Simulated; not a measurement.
# How much do the gradients of Mg2Al3MoS8 depend on the method?

Cell: a computed structure from the Materials Project (it need not be an observed phase).

Space group R-3m:H (No. 166); a = 7.2413, c = 18.0805 Å, γ = 120.00°.

| site | Wyckoff | site symmetry | x | y | z |
| --- | --- | --- | --- | --- | --- |
| Mg | 6c | 3m | 0.0000 | 0.0000 | 0.1262 |
| Al | 9e | .2/m | 0.6667 | 0.8333 | 0.3333 |
| Mo | 3b | -3m | 0.0000 | 0.0000 | 0.5000 |
| S7 | 18h | .m | 0.3038 | 0.1519 | 0.4101 |
| S9 | 6c | 3m | 0.0000 | 0.0000 | 0.7380 |

One atom of each set is listed; the run and its k-mesh use a cell of 14 atoms with edges of 7.33, 7.33, 7.33 Å.

First run. Method: Kohn–Sham DFT, PBE, plane waves and PAW, scalar-relativistic, collinear spin, 420 eV cutoff, Γ-centred 5×5×5 k-points, Fermi–Dirac smearing 0.02 eV. Start moments as typed (μB): 2 on each Mo, none on the rest.

```tsv
site	V_zz (10²¹ V/m²)	η	m (μB)
Mg	-0.20	0.00	0.01
Al	-0.31	0.66	0.03
Mo	-2.37	0.00	1.91
S7	-0.96	0.59	0.00
S9	-0.57	0.00	0.03
```

Second run. The same atoms and settings, except that the functional is PBEsol.

Q: Given the first result, estimate the second.

A: 

```json
{"site": "Mg", "V_zz": "-0.19", "η": "0.00", "change of V_zz": "+0.01", "m (μB)": "0.01"}
{"site": "Al", "V_zz": "-0.31", "η": "0.65", "change of V_zz": "0.00", "m (μB)": "0.03"}
{"site": "Mo", "V_zz": "-2.27", "η": "0.00", "change of V_zz": "+0.10", "m (μB)": "1.88"}
{"site": "S7", "V_zz": "-1.00", "η": "0.52", "change of V_zz": "-0.04", "m (μB)": "0.01"}
{"site": "S9", "V_zz": "-0.62", "η": "0.00", "change of V_zz": "-0.05", "m (μB)": "0.03"}
```

The largest change of V_zz is on Mo, from -2.37 to -2.27. In per cent, |V_zz| changes by -5 on Mo, +4 to +9 on S (all sites that start above 0.5).

Without spin–orbit coupling (the program notes it for Mo) the gradients can shift by some per cent, and by up to a factor of two, as the program warns. All moments are parallel here, as the start or the cell imposes; many such compounds order antiparallel, where fields and spin densities carried over to other atoms largely cancel. The magnetic order is the one that the run reached from its start moments, not necessarily the measured one.
For the first run: With a gap of 0.8 eV on this mesh, small gradients can still move by 0.1 × 10²¹ V/m² or more as the k-mesh gets denser.
For the second run: With a gap of 0.6 eV on this mesh, small gradients can still move by 0.1 × 10²¹ V/m² or more as the k-mesh gets denser.

Time and hardware: of two timed runs behind this (inputs of 14 atoms), the shorter needed 70 s of wall time and the longer 82 s, on one thread of Arm Neoverse V1. Launch command: `dft run input.yaml --threads 1 --pin off --max-ram 3072MiB --backend cpu --events-out ev --progress --plain --runs-dir out`. The hosts were shared with other jobs. The program was a development build.
